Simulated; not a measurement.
## Cr started on a Ga site in zincblende GaN, 64 atoms, charge −1

These are results of DFT, PBEsol, PAW, plane waves, not measurements.

Command:

```sh
dft run in.yaml --threads 2 --pin off --max-ram 30400MiB --runs-dir r --events-out ev --progress --plain --backend cuda --devices 0, --max-vram 18GiB
```

The input less its lattice and atoms:

```yaml
crystal:
  symmetry: { detect: false }
kpoints:
  mp_grid: { grid: [1, 1, 1], shift: [0.25, 0.25, 0.25] }
hamiltonian:
  xc: pbesol
total_charge: -1
scf:
  occupations: { method: fermi_dirac, width: 0.01 }
relax:
  f_tol: 0.03
  max_steps: 80
  escape_saddle: false
  adjacent_minimum: "off"
output:
  forces: true
  eigenvalues: true
  populations: true
  charged_corrections: { epsilon: 9.7 }
```

Start:

```xyz
64
Lattice="8.9962 0.0000 0.0000 0.0000 8.9962 0.0000 0.0000 0.0000 8.9962" Properties=species:S:1:pos:R:3 pbc="T T T"
Ga    8.9923    0.0023    8.9637
Ga    0.0172    8.9844    4.4851
Ga    0.0174    4.5157    8.9947
Ga    8.9951    4.4688    4.4868
Ga    4.5188    8.9790    0.0055
Ga    4.5210    8.9697    4.4570
Ga    4.4599    4.4892    8.9767
Ga    2.2672    2.2673    8.9534
Ga    2.2810    2.2376    4.4654
Ga    2.2313    6.7543    0.0335
Ga    2.2331    6.7532    4.5044
Ga    6.7685    2.2418    0.0353
Ga    6.7788    2.2685    4.5413
Ga    6.7350    6.7179    0.0034
Ga    6.7552    6.7479    4.5294
Ga    2.2490    0.0198    2.2623
Ga    2.2873    0.0006    6.7318
Ga    2.2302    4.5211    2.2533
Ga    2.2185    4.5042    6.7343
Ga    6.7742    8.9890    2.2534
Ga    6.7158    0.0343    6.7004
Ga    6.7019    4.5025    2.2652
Ga    6.7810    4.4964    6.7789
Ga    0.0034    2.2552    2.2289
Ga    0.0126    2.2629    6.7298
Ga    8.9608    6.7451    2.2568
Ga    8.9825    6.7640    6.7684
Ga    4.5113    2.2640    2.2328
Ga    4.4866    2.2348    6.7758
Ga    4.5145    6.7422    2.2222
Ga    4.4957    6.7370    6.7399
Cr    4.4744    4.4882    4.5097
N     1.1159    1.1176    1.1292
N     1.0985    1.1403    5.6599
N     1.0824    5.6092    1.1071
N     1.1132    5.6426    5.6266
N     5.6440    1.1298    1.1116
N     5.5935    1.0968    5.6197
N     5.6355    5.6009    1.1333
N     5.6285    5.6312    5.6332
N     3.3547    3.3534    1.1254
N     3.3893    3.3862    5.6670
N     3.3624    7.8402    1.1149
N     3.3943    7.8703    5.6295
N     7.8807    3.3700    1.1227
N     7.8732    3.4024    5.6284
N     7.8497    7.8721    1.1099
N     7.8819    7.8892    5.6296
N     3.3406    1.1461    3.3813
N     3.3660    1.1157    7.8360
N     3.3708    5.6729    3.3569
N     3.3723    5.6302    7.8727
N     7.8680    1.1259    3.4017
N     7.8387    1.1304    7.8670
N     7.8920    5.5936    3.3765
N     7.8892    5.6283    7.8512
N     1.1354    3.4082    3.3999
N     1.1246    3.3759    7.8781
N     1.1062    7.8419    3.3786
N     1.1424    7.8881    7.8813
N     5.6321    3.3776    3.3791
N     5.5981    3.3592    7.8719
N     5.6176    7.9058    3.3433
N     5.6487    7.8617    7.8904
```

Steps:

```tsv
step	energy less the first (eV)	largest force component (eV/Å)
start	0.000	1.216
1	-0.475	0.719
2	-0.697	0.060
3	-0.698	0.019
```

A structure on the way, about -0.70 eV from the start:

```
Ga Cr N
1.0
     8.99624    0.00000    0.00000
     0.00000    8.99624    0.00000
     0.00000    0.00000    8.99624
Ga Cr N
31 1 32
Direct
  0.99991 0.00017 0.99996
  0.00009 0.00026 0.50012
  0.00000 0.50025 0.00013
  0.99974 0.50011 0.50004
  0.50002 0.00026 0.00008
  0.49995 0.00005 0.50004
  0.49985 0.50018 0.00008
  0.25002 0.25022 0.99992
  0.25054 0.25080 0.50031
  0.24977 0.75008 0.00009
  0.25057 0.74898 0.49946
  0.74981 0.25024 0.00006
  0.74889 0.25073 0.49960
  0.74977 0.75006 0.00007
  0.74960 0.74996 0.50054
  0.24993 0.00028 0.25013
  0.24996 0.00016 0.74971
  0.25033 0.50074 0.25040
  0.25030 0.49991 0.74911
  0.74969 0.00006 0.25012
  0.74988 0.00024 0.74990
  0.74868 0.49962 0.25057
  0.74969 0.50059 0.74984
  0.00006 0.25029 0.25005
  0.99978 0.25014 0.74977
  0.99962 0.74995 0.25012
  0.99990 0.75006 0.74990
  0.50034 0.25059 0.25025
  0.49966 0.25074 0.74908
  0.49938 0.74912 0.25048
  0.49991 0.75005 0.74996
  0.50138 0.50115 0.50160
  0.12489 0.12509 0.12489
  0.12493 0.12521 0.62517
  0.12452 0.62544 0.12490
  0.12459 0.62523 0.62497
  0.62519 0.12493 0.12490
  0.62491 0.12486 0.62497
  0.62494 0.62527 0.12484
  0.62375 0.62435 0.62419
  0.37458 0.37492 0.12484
  0.37727 0.37755 0.62235
  0.37471 0.87527 0.12499
  0.37458 0.87517 0.62485
  0.87497 0.37515 0.12502
  0.87481 0.37495 0.62495
  0.87482 0.87518 0.12500
  0.87500 0.87530 0.62512
  0.37480 0.12499 0.37483
  0.37487 0.12507 0.87489
  0.37751 0.62212 0.37734
  0.37455 0.62514 0.87518
  0.87495 0.12504 0.37497
  0.87488 0.12504 0.87499
  0.87457 0.62496 0.37491
  0.87505 0.62525 0.87517
  0.12487 0.37508 0.37491
  0.12469 0.37502 0.87497
  0.12476 0.87507 0.37492
  0.12481 0.87517 0.87489
  0.62206 0.37729 0.37722
  0.62489 0.37493 0.87500
  0.62478 0.87499 0.37482
  0.62502 0.87525 0.87509
```

End:

```
Ga Cr N
1.0
     8.99624    0.00000    0.00000
     0.00000    8.99624    0.00000
     0.00000    0.00000    8.99624
Ga Cr N
31 1 32
Direct
  0.99991 0.00018 0.00010
  0.00010 0.00034 0.50015
  0.00009 0.50027 0.00020
  0.99994 0.50017 0.49998
  0.50000 0.00033 0.00021
  0.49985 0.00025 0.50002
  0.49990 0.50016 0.00010
  0.24995 0.25021 0.00010
  0.25027 0.25062 0.50032
  0.24998 0.75001 0.00006
  0.25044 0.74912 0.49962
  0.74969 0.25026 0.00005
  0.74888 0.25063 0.49961
  0.74985 0.75013 0.99997
  0.74965 0.74999 0.50013
  0.24995 0.00025 0.25015
  0.24992 0.00017 0.74981
  0.25031 0.50050 0.25041
  0.25035 0.49983 0.74908
  0.74968 0.00017 0.25012
  0.74982 0.00014 0.74997
  0.74890 0.49982 0.25047
  0.74969 0.50028 0.74984
  0.99998 0.25024 0.25013
  0.99985 0.25024 0.74979
  0.99986 0.74997 0.25014
  0.99994 0.75011 0.74991
  0.50011 0.25053 0.25035
  0.49958 0.25062 0.74909
  0.49953 0.74920 0.25050
  0.49994 0.75004 0.74989
  0.50119 0.50128 0.50145
  0.12477 0.12507 0.12495
  0.12484 0.12514 0.62530
  0.12484 0.62551 0.12501
  0.12461 0.62524 0.62507
  0.62520 0.12509 0.12498
  0.62499 0.12486 0.62510
  0.62501 0.62529 0.12464
  0.62363 0.62396 0.62391
  0.37471 0.37503 0.12478
  0.37727 0.37755 0.62206
  0.37486 0.87520 0.12498
  0.37462 0.87513 0.62485
  0.87490 0.37511 0.12496
  0.87482 0.37493 0.62483
  0.87487 0.87513 0.12498
  0.87495 0.87521 0.62506
  0.37471 0.12499 0.37492
  0.37485 0.12504 0.87504
  0.37734 0.62207 0.37743
  0.37465 0.62502 0.87502
  0.87492 0.12507 0.37498
  0.87485 0.12510 0.87499
  0.87483 0.62503 0.37482
  0.87499 0.62522 0.87505
  0.12470 0.37502 0.37487
  0.12478 0.37510 0.87500
  0.12482 0.87513 0.37500
  0.12482 0.87514 0.87499
  0.62185 0.37746 0.37732
  0.62477 0.37493 0.87503
  0.62474 0.87516 0.37480
  0.62492 0.87524 0.87507
```

The calculation finished and met its thresholds.

Time: 36 s of wall time on one NVIDIA H100 with 2 processor threads, on a host shared with other runs; peak host memory 1.3 GiB.

Q: How much energy did the relaxation gain, and which atom moved most?

A: 0.70 eV in 3 steps, from a start with small random displacements; atom 51 (N) moved 0.09 Å, the median atom 0.03 Å (drift of the whole cell removed).

The run had no spin, and a state with a moment may lie lower. The one k point has no symmetry partners, which can distort the end along one axis.
